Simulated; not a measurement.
Gd:
```
Gd
1.0
    3.26676     0.00000     0.00000
    0.00000     3.26676     0.00000
    0.00000     0.00000     3.26676
Gd
1
Direct
  0.00000   0.00000   0.00000
```
Starting moments (μB, in the order of the atoms Gd): 7.9.

Relaxed with PBE. Special points in fractions of this cell's reciprocal vectors: Γ (0.000, 0.000, 0.000); X (0.000, 0.500, 0.000); M (0.500, 0.500, 0.000); R (0.500, 0.500, 0.500).

Task: List the band energies nearest the Fermi level at these points for DFT-PBE with PAW potentials.

Result: In eV from the Fermi level; about four levels below and three above (degenerate sets whole), none deeper than 8.9 eV; points with the same levels are listed once.

| k | below | above |
|---|---|---|
| Γ ↑ | -4.82 -4.73 -1.36 -1.36 | 5.42 5.42 5.42 |
| X ↑ | -4.80 -4.80 -2.24 -0.63 | 0.32 2.52 2.52 |
| M ↑ | -4.82 -4.78 -2.29 -0.48 | 3.12 3.12 3.93 3.93 |
| R ↑ | -4.83 -4.83 -4.83 -1.07 -1.07 -1.07 | 5.77 7.38 7.38 |
| Γ ↓ | -3.78 | 0.33 0.33 0.35 0.35 0.35 |
| X ↓ | -0.87 | 0.04 0.19 0.39 0.39 |
| M ↓ | -1.53 | 0.20 0.20 0.35 |
| R ↓ | -0.06 -0.06 -0.06 | 0.12 0.36 0.36 0.36 |

Space group Pm-3m (simple cubic). A made-up cell: these elements were put on the sites of a structure type; neither database checked (COD, Materials Project) lists it. It is not the phase usual at ambient conditions (space group No. 194). The cell was relaxed with PBE under the symmetry of its start. At this level the phase is mechanically unstable. The final state is ferromagnetic, chosen from 3 collinear starts compared on coarse meshes (ties went to the first, and starts can fall back to one state), not a proven ground state. Caveat: open 4f shells can settle in a state that is not the lowest. No Hubbard U is applied. Scalar-relativistic: spin–orbit coupling is off unless named, which matters more the heavier the elements.

Potentials: the later of the program's two PAW sets.
